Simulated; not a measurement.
C in space group Pn-3m (No. 224; C on 2a, C on 8e) at seven volumes, DFT-PBE with PAW potentials, atoms relaxed in a fixed cubic cell at each. One row is withheld.

```json
[
 {"V (Å³/atom)": "10.294", "P (GPa)": "18.86", "gap on the k-mesh (eV)": "4.25"},
 {"V (Å³/atom)": "10.633", "P (GPa)": "11.65", "gap on the k-mesh (eV)": "4.24"},
 {"V (Å³/atom)": "10.972", "P (GPa)": "5.41", "gap on the k-mesh (eV)": "4.21"},
 {"V (Å³/atom)": "11.312", "P (GPa)": "0.00", "gap on the k-mesh (eV)": "4.19"},
 {"V (Å³/atom)": "11.651", "P (GPa)": "-4.67", "gap on the k-mesh (eV)": "4.16"},
 {"V (Å³/atom)": "11.990", "P (GPa)": "?", "gap on the k-mesh (eV)": "?"},
 {"V (Å³/atom)": "12.330", "P (GPa)": "-12.19", "gap on the k-mesh (eV)": "4.10"}
]
```

Problem. Fit the shown pressures and predict the withheld one.

Solution. P = (3/2)B₀(x^(7/2) − x^(5/2))[1 + (3/4)(B′ − 4)(x − 1)] with x = (V₀/V)^(2/3). Least squares on the six rows gives V₀ = 11.312 Å³/atom, B₀ = 167 GPa, B′ = 3.83. At V = 11.990, x = 0.9619 and P = -8.70 GPa. The run itself gave -8.71 GPa.

Problem. Do the same for the gap.

Solution. A parabola in y = ln(V/V₀) gives E_g = 4.19 + (-0.9)y + (-2)y² eV; at y = 0.0582 that is 4.13 eV. The run gave 4.13 eV.

The start of the workflow was typed in or built on a structure type; neither database checked (COD, Materials Project) lists it. It is not the phase usual at ambient conditions (space group No. 194, 227). The PBE relaxation kept the symmetry of its start; whether a distortion lowers the energy is not shown.

Potentials: the later of the program's two PAW sets.
